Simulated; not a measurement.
Trial structure of TiAs, not yet relaxed:

```yaml
crystal:
  lattice:
    - [2.05400, 1.18588, 3.37947]
    - [-2.05400, 1.18588, 3.37947]
    - [0.00000, -2.37175, 3.37947]
  atoms:
    - { symbol: Ti, position: [0.24876, 0.24876, 0.24876] }
    - { symbol: As, position: [0.00000, 0.00000, 0.00000] }
```

Method: DFT PBE, scalar-relativistic, plane waves, PAW. Plane waves to 420 eV, a k mesh through Γ of 6×6×6 on the computed 2-atom cell and Gaussian smearing (0.10 eV); no spin polarisation.

Energies over the elements count from the elements' standard structures at the same level, with no fitted energy shifts.

Question: What does a single point on this coarse mesh give?

Answer: The pressure is -2.2 GPa (the mean over three directions, positive in compression), the largest force is 0.02 eV/Å, and the energy is −0.28 eV/atom against the elements. The shortest distance is 2.52 Å.

Question: How much does it gain on relaxing, and where does it end?

Answer: Relaxing gains under 0.1 eV/atom (the start's value is from the coarse mesh, so the gain is rough) in 4 ionic steps and ends at −0.29 eV/atom on the finer mesh. The end has the zinc blende type. The volume per atom shrinks by 3.1 %, from 24.7 to 23.9 Å³. The shortest distance goes from 2.52 Å (Ti–As) to 2.50 Å (Ti–As). Conventional cell: a = 5.763 Å. Around Ti lie 4 As at 2.50 Å; As has 4 Ti at 2.50 Å.

The last run used an 18×18×18 mesh for its 2-atom cell and Gaussian smearing of 0.10 eV. The end has R3m (No. 160) at a tolerance of 0.01 Å; the cell shown is made exact in the group found at 0.05 Å. The reference form of As is held partly by dispersion forces, which this level lacks. The relaxation can't lower the symmetry of the start. A structure relaxed within its symmetry needn't be a true minimum.

Wall time of the runs with 2 atoms in the input, where recorded: PBE single point (2 runs), 2.5 to 15 s each; PBE cell relaxation, 3.4 min. They ran on one thread of Arm Neoverse V2. Launch command: `dft run input.yaml --threads 1 --pin off --max-ram 2048MiB --backend cpu --events-out ev --progress --plain --runs-dir out`. This isn't a like-for-like benchmark. The hosts were shared, so the times are rough. The program was a development build.
